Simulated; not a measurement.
ScMo3C:
```yaml
crystal:
  lattice:
    - [4.22663, 0.00000, 0.00000]
    - [0.00000, 4.22663, 0.00000]
    - [0.00000, 0.00000, 4.22663]
  atoms:
    - { symbol: Sc, position: [0.00000, 0.00000, 0.00000] }
    - { symbol: Mo, position: [0.00000, 0.50000, 0.50000] }
    - { symbol: Mo, position: [0.50000, 0.00000, 0.50000] }
    - { symbol: Mo, position: [0.50000, 0.50000, 0.00000] }
    - { symbol: C, position: [0.50000, 0.50000, 0.50000] }
```

Relaxed with PBE. Special points in fractions of this cell's reciprocal vectors: Γ (0.000, 0.000, 0.000); X (0.000, 0.500, 0.000); M (0.500, 0.500, 0.000); R (0.500, 0.500, 0.500).

List the band energies nearest the Fermi level at these points for plane-wave PAW PBE.

In eV from the Fermi level; about four levels below and three above (degenerate sets whole), none deeper than 8.9 eV; points with the same levels are listed once.

```json
[
 {"k": "Γ", "below": "-1.73 -1.73 -1.73 -0.25 -0.25 -0.25", "above": "1.17 1.17 2.95"},
 {"k": "X", "below": "-1.94 -1.94 -1.37 -0.20", "above": "0.69 0.69 0.82"},
 {"k": "M", "below": "-1.39 -1.39 -1.08 -0.92 -0.92", "above": "0.03 0.29 1.06"},
 {"k": "R", "below": "-1.86 -1.86 -1.86 -0.98 -0.98 -0.98", "above": "0.33 0.33 0.88 0.88 0.88"}
]
```

Space group Pm-3m (anti-perovskite). The start of the workflow was typed in or built on a structure type; neither database checked (COD, Materials Project) lists it. Its standing as an ambient phase is unchecked. The PBE relaxation kept the symmetry of its start; its stability against distortions is not shown here. No spin polarisation was allowed. Scalar-relativistic: spin–orbit coupling is off unless named, which matters more the heavier the elements.

Potentials: the earlier of the program's two PAW sets.
